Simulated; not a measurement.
A starting guess for LaSi3B3:

```yaml
crystal:
  lattice:
    - [5.71120, 0.00000, 0.00000]
    - [0.00000, 5.71120, 0.00000]
    - [0.00000, 0.00000, 5.71120]
  atoms:
    - { symbol: La, position: [0.50000, 0.50000, 0.50000] }
    - { symbol: La, position: [0.00000, 0.00000, 0.00000] }
    - { symbol: B, position: [0.25000, 0.00000, 0.50000] }
    - { symbol: B, position: [0.50000, 0.25000, 0.00000] }
    - { symbol: B, position: [0.50000, 0.75000, 0.00000] }
    - { symbol: B, position: [0.75000, 0.00000, 0.50000] }
    - { symbol: B, position: [0.00000, 0.50000, 0.75000] }
    - { symbol: B, position: [0.00000, 0.50000, 0.25000] }
    - { symbol: Si, position: [0.25000, 0.50000, 0.00000] }
    - { symbol: Si, position: [0.00000, 0.25000, 0.50000] }
    - { symbol: Si, position: [0.00000, 0.75000, 0.50000] }
    - { symbol: Si, position: [0.75000, 0.50000, 0.00000] }
    - { symbol: Si, position: [0.50000, 0.00000, 0.75000] }
    - { symbol: Si, position: [0.50000, 0.00000, 0.25000] }
```

Problem. What pressure does DFT-PBE with PAW potentials find here?

Solution. 7.6 GPa.

Problem. Cell and atoms are relaxed under the start's symmetry. What changes?

Solution. The volume grows by 5.6 % and the energy changes by -17 meV/atom; space group Pm-3n. Structure at the end of this first relaxation, on a coarse k-mesh:
```yaml
crystal:
  lattice:
    - [5.81528, 0.00000, 0.00000]
    - [0.00000, 5.81528, 0.00000]
    - [0.00000, 0.00000, 5.81528]
  atoms:
    - { symbol: La, position: [0.50000, 0.50000, 0.50000] }
    - { symbol: La, position: [0.00000, 0.00000, 0.00000] }
    - { symbol: B, position: [0.25000, 0.00000, 0.50000] }
    - { symbol: B, position: [0.50000, 0.25000, 0.00000] }
    - { symbol: B, position: [0.50000, 0.75000, 0.00000] }
    - { symbol: B, position: [0.75000, 0.00000, 0.50000] }
    - { symbol: B, position: [0.00000, 0.50000, 0.75000] }
    - { symbol: B, position: [0.00000, 0.50000, 0.25000] }
    - { symbol: Si, position: [0.25000, 0.50000, 0.00000] }
    - { symbol: Si, position: [0.00000, 0.25000, 0.50000] }
    - { symbol: Si, position: [0.00000, 0.75000, 0.50000] }
    - { symbol: Si, position: [0.75000, 0.50000, 0.00000] }
    - { symbol: Si, position: [0.50000, 0.00000, 0.75000] }
    - { symbol: Si, position: [0.50000, 0.00000, 0.25000] }
```

The start of the workflow was typed in or built on a structure type; neither database checked (COD, Materials Project) lists it. Its standing as an ambient phase is unchecked. The cell was relaxed with PBE under the symmetry of its start; whether a distortion lowers the energy is not shown. Scalar-relativistic: spin–orbit coupling is off unless named, which matters more the heavier the elements.

Potentials: the earlier of the program's two PAW sets.
